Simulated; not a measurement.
MnTl$_{2}$SnTe$_{4}$:
```
CELL_PARAMETERS angstrom
     -4.32000     4.32000     3.58298
      4.32000    -4.32000     3.58298
      4.32000     4.32000    -3.58298
ATOMIC_POSITIONS crystal
  Mn 0.50000 0.50000 0.00000
  Tl 0.00000 0.50000 0.50000
  Tl 0.50000 0.00000 0.50000
  Sn 0.00000 0.00000 0.00000
  Te 0.57647 0.92433 0.00000
  Te 0.07567 0.07567 0.65214
  Te 0.92433 0.57647 0.00000
  Te 0.42353 0.42353 0.34786
```
The run started spin-polarised and ended ferromagnetic.

Relaxed with r²SCAN+D4. Special points in fractions of this cell's reciprocal vectors: Γ (0.000, 0.000, 0.000); X (0.000, 0.000, 0.500); M (-0.500, 0.500, 0.500); Z (0.422, 0.422, -0.422); Z0 (-0.422, 0.578, 0.422); P (0.250, 0.250, 0.250); N (0.000, 0.500, 0.000).

Problem. List the band energies nearest the valence-band maximum at these points for plane-wave PAW r²SCAN+D4.

Solution. In eV from the valence-band maximum; about four levels below and three above (degenerate sets whole), none deeper than 8.9 eV; points with the same levels are listed once.

```tsv
k	below	above
Γ ↑	-0.71 -0.71 -0.60 -0.30	2.08 3.19 3.46 3.46
X ↑	-0.93 -0.84 -0.57 -0.42	1.40 1.76 2.39
M ↑	-0.65 -0.65 -0.55 0.00	0.92 1.40 2.96 2.96
Z ↑	-0.55 -0.48 -0.48 -0.04	0.83 1.78 2.32 2.32
P ↑	-1.03 -1.03 -0.63 -0.63	1.18 2.93 3.41 3.41
N ↑	-1.00 -0.96 -0.61 -0.45	1.42 2.11 3.05
Γ ↓	-1.14 -1.14 -0.91 -0.90	1.54 1.97 1.97
X ↓	-1.50 -0.98 -0.90 -0.69	0.99 1.32 1.86
M ↓	-0.99 -0.99 -0.48 -0.26	0.88 1.27 2.22
Z ↓	-1.00 -1.00 -0.52 -0.27	0.75 1.69 2.22
P ↓	-1.48 -1.48 -0.87 -0.87	1.21 2.37 2.37 2.37
N ↓	-1.30 -1.23 -1.01 -0.97	1.46 2.05 2.20
```

Space group I-42m. The first step of the workflow began from a Materials Project structure, measured or hypothetical; the Crystallography Open Database files this formula in space group No. 121, but the cells were not matched. Whether it is the stable phase at ambient conditions was not checked. The r²SCAN+D4 relaxation kept the symmetry of its start; its stability against distortions is not shown here. The final state is ferromagnetic, the only order run, not a proven ground state. The cell computed holds one magnetic atom, so no antiferromagnetic order was within reach. Other orbital occupations within this spin state were not tried. No Hubbard U is applied. Scalar-relativistic: spin–orbit coupling is off unless named, which matters more the heavier the elements.

Potentials: the later of the program's two PAW sets.
